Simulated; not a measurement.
Settings compared: LaIr$_{3}$Os$_{2}$

The input file (plane waves):

```yaml
crystal:
  lattice:
    - [5.401777, 0.0, 0.0]
    - [-2.700888, 4.678079, 0.0]
    - [0.0, 0.0, 3.77585]
  atoms:
    - { symbol: Ir, position: [0.5, 0.0, 0.5] }
    - { symbol: Ir, position: [0.5, 0.5, 0.5] }
    - { symbol: Ir, position: [0.0, 0.5, 0.5] }
    - { symbol: La, position: [0.0, 0.0, 0.0] }
    - { symbol: Os, position: [0.3333, 0.6667, 0.0] }
    - { symbol: Os, position: [0.6666, 0.3333, 0.0] }
  symmetry: { tolerance: 0.0003 }
kpoints:
  mp_grid: { grid: [4, 4, 5], shift: [0, 0, 0] }
magnetization:
  spin_polarized: false
scf:
  occupations: { method: fermi_dirac, width: 0.0316 }
hamiltonian:
  pseudopotentials: { kind: paw }
  xc: r2scan
basis:
  ecutwfc: 500
output:
  forces: true
  stress: true
  eigenvalues: true
relax:
  max_steps: 40
  cell: {}
```

Run with:

```bash
dft run input.yaml --threads 1 --pin off --max-ram 2560MiB --backend cpu --events-out ev --progress --plain --runs-dir out
```

Origin of the cell: a known structure type with other elements, at an estimated volume, so it need not be a known compound.

Output of this run (shortened):

```
Warning: the atoms were moved onto the symmetric positions of the space group found under crystal.symmetry.tolerance 3.0e-4 (fractional; no operation is sought that the atoms, as they stand i […]
Pseudopotentials: kind: paw
Pseudopotential: Ir, paw, valence charge 17, recommended cutoff 500 eV (meta_gga), Ir.paw
Pseudopotential: La, paw, valence charge 11, recommended cutoff 500 eV (meta_gga), La.paw
Pseudopotential: Os, paw, valence charge 16, recommended cutoff 500 eV (meta_gga), Os.paw
Functional definition: r2SCAN
  exchange = r2scan_x(k0 = k0, k1 = k1, a1 = a1)
  correlation = r2scan_c
Crystal: 6 atoms, lattice volume = 95.416 Å³
Basis set: ecut = 500 eV, 2365 PW (Γ), exchange–correlation on 160×160×120 points (64 copies of the dense FFT grid, shifted against one another)
Bands: 57, of which v1, the nominal top of the filled ones, is band 47 counted from 1 (46 counted from 0)
[… 12 lines left out …]
Initial density: superposition of atomic densities (neutral atoms: chi_scale 0, normalization atom), corrected by the library's trained network
Functional: x = r2scan, c = r2scan; τ floored in thin density (d = 2e-4 eV/Å³)
SCF iter   1: F=—  HF=-64903.130944 eV  Δρ=1.84e-2  dr2=4.98e-1  dr2_τ=3.12e-1  defer=8
SCF iter   2: F=—  HF=-64903.295302 eV  Δρ=9.01e-3  dr2=1.37e-1  dr2_τ=7.20e-3  defer=29
SCF iter   3: F=—  HF=-64903.286398 eV  Δρ=2.92e-3  dr2=1.28e-2  dr2_τ=3.76e-3  defer=29
SCF iter   4: F=—  HF=-64903.285550 eV  Δρ=1.81e-3  dr2=5.76e-3  dr2_τ=1.34e-3  defer=29
SCF iter   5: F=—  HF=-64903.285114 eV  Δρ=4.46e-4  dr2=5.79e-4  dr2_τ=2.11e-5  defer=29
SCF iter   6: F=—  HF=-64903.285090 eV  Δρ=2.86e-4  dr2=1.13e-4  dr2_τ=8.86e-6  defer=29
SCF iter   7: F=—  HF=-64903.285062 eV  Δρ=9.87e-5  dr2=1.47e-5  dr2_τ=3.70e-7  defer=29
SCF iter   8: F=—  HF=-64903.285067 eV  Δρ=2.45e-5  dr2=1.20e-6  dr2_τ=2.69e-8  defer=29
SCF iter   9: F=—  HF=-64903.285067 eV  Δρ=9.25e-6  dr2=1.89e-7  dr2_τ=4.54e-9  defer=29
SCF iter  10: F=-64903.285067 eV  HF=-64903.285067 eV  Δρ=1.34e-6  dr2=1.58e-9  dr2_τ=2.55e-10
relax step   1: F+E_penalty+E_count = -64903.285067 eV  Δ(F+E_penalty+E_count) = +0.000e0 eV  max|allowed force component| = 7.864e-17 eV/Å  Δτ_max = 0.0000 Å  P = +47.760 GPa  Ω = 95.416 Å³ […]
relax step   2: F+E_penalty+E_count = -64905.281656 eV  Δ(F+E_penalty+E_count) = -1.997e0 eV  max|allowed force component| = 7.093e-17 eV/Å  Δτ_max = 0.0000 Å  P = +12.535 GPa  Ω = 104.401 Å³ […]
relax step   3: F+E_penalty+E_count = -64905.903023 eV  Δ(F+E_penalty+E_count) = -6.214e-1 eV  max|allowed force component| = 8.481e-18 eV/Å  Δτ_max = 0.0000 Å  P = +2.411 GPa  Ω = 106.651 Å³ […]
relax step   4: F+E_penalty+E_count = -64906.131797 eV  Δ(F+E_penalty+E_count) = -2.288e-1 eV  max|allowed force component| = 2.409e-17 eV/Å  Δτ_max = 0.0000 Å  P = +0.480 GPa  Ω = 105.976 Å³ […]
relax step   5: F+E_penalty+E_count = -64906.135222 eV  Δ(F+E_penalty+E_count) = -3.425e-3 eV  max|allowed force component| = 3.431e-17 eV/Å  Δτ_max = 0.0000 Å  P = -0.207 GPa  Ω = 106.054 Å³ […]
relax step   6: F+E_penalty+E_count = -64906.136053 eV  Δ(F+E_penalty+E_count) = -8.313e-4 eV  max|allowed force component| = 3.238e-17 eV/Å  Δτ_max = 0.0000 Å  P = -0.005 GPa  Ω = 106.030 Å³ […]
relax step   7: F+E_penalty+E_count = -64906.145031 eV  Δ(F+E_penalty+E_count) = -8.978e-3 eV  max|allowed force component| = 4.163e-17 eV/Å  Δτ_max = 0.0000 Å  P = +0.000 GPa  Ω = 106.030 Å³  stress off target by 5.53e-2 GPa […]
relax step   8: F+E_penalty+E_count = -64906.145038 eV  Δ(F+E_penalty+E_count) = -7.358e-6 eV  max|allowed force component| = 9.252e-18 eV/Å  Δτ_max = 0.0000 Å  P = -0.006 GPa  Ω = 106.028 Å³ […]
relax step   9: F+E_penalty+E_count = -64906.145035 eV  Δ(F+E_penalty+E_count) = +3.468e-6 eV  max|allowed force component| = 1.118e-17 eV/Å  Δτ_max = 0.0000 Å  P = -0.006 GPa  Ω = 106.028 Å³  stress off target by 6.51e-3 GPa […]
SCF 9 converged in 5 iterations: F = -64906.145035 eV  dr2 = 4.22e-12
basis re-selected at this cell: Δ(F+E_penalty+E_count) = +3.468e-6 eV, ΔP = +0.000 GPa vs the last step (what re-selecting the basis moved, of the pressure what is left beyond the Pulay corre […]
SCF converged after 5 iterations
Free energy (F): -64906.145035 eV
Harris-Foulkes:  -64906.145035 eV  (|F-HF|=0.00e0)
Internal energy: -64906.116419 eV  (E = F + TS)
E sigma→0 (E₀):  -64906.130727 eV
Entropy (-TS):   -0.028616 eV (-4.769 meV/atom)
Fermi energy:    20.391253 eV
--- Per-component energies (eV) ---
  E_band       = -798.121729
  E_kinetic    = 3190.411418
  E_local      = -7424.972568  (includes V_loc(G=0)·N_el)
  E_nonlocal   = 315.717758
  E_hartree    = 3009.287377
  E_xc         = -1403.419800
  E_vxc        = -1788.582818  (∫ρ·V_xc dr)
  E_paw        = -51265.932774  (= ΣΔE_a)
  E_vpaw       = -1216.910580  (= ΣTr[D̂ρ^β])
  E_aug_tail   = -0.000378  (compensation charges beyond the density's cutoff)
  E_vtau       = 107.640690  (kinetic-family band-sum trace: ∫τ·v_τ [+ j·A + Jᵃ·Aᵃ] dr)
  E_ewald      = -11325.555258
  E_core_change = -1.652194  (= ΣΔE_core)
  E_smearing   = -0.028616  (= −TS)
  Σ components = -64906.145035   (vs F -64906.145035, Δ=0.00e0)
--- Forces (eV/Å), atoms counted from 1 ---
  atom   1  Ir     0.000000    -0.000000     0.000000
  atom   2  Ir    -0.000000    -0.000000     0.000000
  atom   3  Ir    -0.000000     0.000000     0.000000
  atom   4  La     0.000000    -0.000000     0.000000
  atom   5  Os    -0.000000    -0.000000     0.000000
  atom   6  Os     0.000000     0.000000    -0.000000
  max |Σ_I F_I| component: 4.63e-18 eV/Å
--- Stress (GPa, compression-positive) ---
       -0.006508      -0.000000      -0.000000
       -0.000000      -0.006508       0.000000
       -0.000000       0.000000      -0.005447
  P = ⅓ Tr σ = -0.0062 GPa (-0.062 kbar)
--- Relaxed structure (7 steps of the walk, 7 accepted, 2 SCFs on fresh bases) ---
  F+E_penalty+E_count = -64906.145035 eV   max|allowed force component| = 1.118e-17 eV/Å   (the final SCF, on the basis selected at the relaxed cell)
  cell:  # Å, volume = 106.0278 Å³
    - [5.302683, -2.833e-7, 0.0]
    - [-2.651341, 4.592258, 0.0]
    - [0.0, 0.0, 4.354092]
  atoms:
    - { symbol: Ir, position: [0.500000, 0.0, 0.500000] }
    - { symbol: Ir, position: [0.5, 0.500000, 0.500000] }
    - { symbol: Ir, position: [0.0, 0.500000, 0.500000] }
    - { symbol: La, position: [-5.393e-18, 0.0, 0.0] }
    - { symbol: Os, position: [0.333333, 0.666667, 0.0] }
    - { symbol: Os, position: [0.666667, 0.333333, 0.0] }
```

The same input was run again with these changes:

1. `hamiltonian.pseudopotentials` { kind: paw } → { kind: paw, source: jth }; `hamiltonian.hubbard` default → { sites: [{ species: La, l: f, u_eff: 5.0 }], double_counting: fll }
2. `kpoints.mp_grid.grid` [4, 4, 5] → [2, 2, 2]; `relax.f_tol` default → 0.1; `relax.max_displacement` default → 0.3
3. `basis.ecutwfc` 500 → "22.0 Ry"
4. `magnetization` { spin_polarized: false } → default; `crystal.atoms[0].spin` default → 2.0; `scf.max_iter` default → 80; typed moments: Ir1 2

```tsv
run	end	SCF iterations	volume (Å³/atom)	max force component (eV/Å)	moment (μB)	ΔE(σ→0) (meV/atom)
base	converged	64	17.67	0.000	–	0
1	converged	67	17.81	0.000	–	–
2	converged	68	17.57	0.000	–	-92.29
3	converged	180	17.68	0.000	–	166.70
4	input refused	0	–	–	–	–
```

Energies are compared only where functional, datasets, charge and starting cell are the same.

Not properties of the system: run 2 (too coarse or loose: `kpoints.mp_grid.grid` = [2, 2, 2]), run 3 (too coarse or loose: `basis.ecutwfc` = "22.0 Ry").

Caveats of the base run: no dispersion correction, so spacings can come out too large where layers or molecules are weakly bound; no moments, though an odd count or open d shells may carry them; no spin-orbit coupling, though heavy elements are present; the k mesh is coarse if the cell is a metal; the relaxation held the start's symmetry, so the end may be a saddle point.

Run 1: the cutoff lies below the datasets' advice.
Run 3: the cutoff lies below the datasets' advice.

Time of the base run: 95 s of wall time on 1 CPU thread(s) of a shared host, from the program's own first density.
